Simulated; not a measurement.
MgF$_{2}$ (rutile, P4_2/mnm) under volume change, PBEsol (plane waves, PAW), shape and atoms relaxed at each volume.

```
V (Å³/atom)  E − E(relaxed) (meV/atom)  P (GPa)  gap on the k-mesh (eV)
-----------  -------------------------  -------  ----------------------
9.993                             32.4    11.40                    7.54
10.322                             ___      ___                     ___
10.652                             3.2     3.21                    7.09
10.981                             0.0     0.02                    6.89
11.311                             2.8    -2.69                    6.70
11.640                             ___      ___                     ___
11.969                            22.9    -6.85                    6.37
```

Q: What belongs in the gaps?

A: 
- 11.640, E − E(relaxed) (meV/atom): 10.7
- 11.640, P (GPa): -4.95
- 11.640, gap on the k-mesh (eV): 6.53
- 10.322, E − E(relaxed) (meV/atom): 13.6
- 10.322, P (GPa): 6.97
- 10.322, gap on the k-mesh (eV): 7.31

Q: What does a third-order Birch–Murnaghan fit give for V₀, B₀ and B′?

A: V₀ = 10.98 Å³/atom, B₀ = 97.2 GPa, B′ = 4.6.

Q: How does the gap respond to pressure near equilibrium?

A: dE_g/d ln V ≈ -6.4 eV, so dE_g/dP = −(dE_g/d ln V)/B₀ ≈ 66 meV/GPa (for the gap sampled on this mesh).

The cell was relaxed with PBEsol under the symmetry of its start.

Potentials: the later of the program's two PAW sets.
